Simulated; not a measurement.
## What strain does to AlInSb2 (ordering on zincblende)

An ordered 4-atom cell of AlInSb2 on the zincblende lattice (P-4m2), relaxed with r2SCAN. The symmetry is P-4m2 (No. 115, tetragonal); conventional cell a = 4.498 Å, c = 6.359 Å, 32.16 Å³ an atom. Al has 4 Sb at 2.69 Å; Sb has 2 Al at 2.69 Å and 2 In at 2.82 Å; In has 4 Sb at 2.82 Å.

The axes x, y and z are those of this cell:
```yaml
crystal:
  lattice:
    - [4.49789, 0.00000, 0.00000]
    - [0.00000, 4.49789, 0.00000]
    - [0.00000, 0.00000, 6.35852]
  atoms:
    - { symbol: Al, position: [0.00000, 0.00000, 0.00000] }
    - { symbol: Sb, position: [0.00000, 0.50000, 0.23303] }
    - { symbol: In, position: [0.50000, 0.50000, 0.50000] }
    - { symbol: Sb, position: [0.50000, 0.00000, 0.76697] }
```

Unstrained: With PBE the gap is 0.462 eV and direct, at Γ. With r2SCAN the gap is 0.946 eV and direct, at Γ. HSE06 gives a direct gap of 1.189 eV at Γ. Meshes: PBE 6×6×4, r2SCAN 6×6×4, HSE06 4×4×4. Strains are changes of length per length, and xy shears are angles. After each strain the atoms were relaxed again with r2SCAN within the symmetry that the strain leaves, so tilts or polar shifts that break it weren't tested; points keep the names that they have in the unstrained zone. Simulation only: spin-unpolarised, and no claim that this is the phase found in nature.

Changes of the least gap in eV (an overlap counts as a negative gap):
```json
{"strain": "isotropic +5.56 % on every length", "volume change (%)": "+17.6", "space group": "P-4m2", "PBE": "-0.462", "r2SCAN": "-0.946", "HSE06": "–", "energy rise, r2SCAN (meV/atom)": "113.4"}
{"strain": "xy shear, engineering strain (angle) +1.2 %", "volume change (%)": "0.0", "space group": "C222", "PBE": "-0.030", "r2SCAN": "-0.031", "HSE06": "–", "energy rise, r2SCAN (meV/atom)": "0.3"}
```

Isotropic +5.56 % on every length. r2SCAN: gap 0.95 before, 0 after (eV); it has closed. Stress change with r2SCAN, compression positive: xx -5.45, yy -5.45, zz -5.37 GPa.

Xy shear, engineering strain (angle) +1.2 %. r2SCAN: the gap goes from 0.946 to 0.915 eV (-0.031 eV); with r2SCAN the top three valence levels at Γ, grouped 2+1 from the top over 165 meV, become 1+1+1 over 196 meV. Stress change with r2SCAN, compression positive: xx 0.00, yy 0.00, zz 0.00, xy -0.23 GPa.

Spin-orbit coupling is left out, which matters wherever the heavy atoms make up the band edges.

The meshes of the hybrids are coarse, so their gaps aren't converged to the digits shown.

The splittings at Γ are without spin-orbit coupling, which regroups them where it is of like size or larger.

Wall-clock times with 4 atoms in the input: PBE single point (2 runs), 3.2 to 3.8 s each on 4 threads; r2SCAN single point (3 runs), 7.5 to 9.7 s each on 2 to 4 threads; PBE band structure, 8.5 s on 2 threads; PBE relaxation, 22 s on 2 threads; r2SCAN relaxation, 46 s on 2 threads; HSE06 single point, 2.3 min on 2 threads. They ran on Intel Xeon 6975P-C (Granite Rapids), where recorded. Launch command of the longest: `dft run input.yaml --threads 2 --pin off --max-ram 2211MiB --backend cpu --events-out ev --progress --plain --runs-dir out`. The times give a sense of scale, and aren't a controlled comparison. Some hosts were shared with other jobs. The program was a development build.
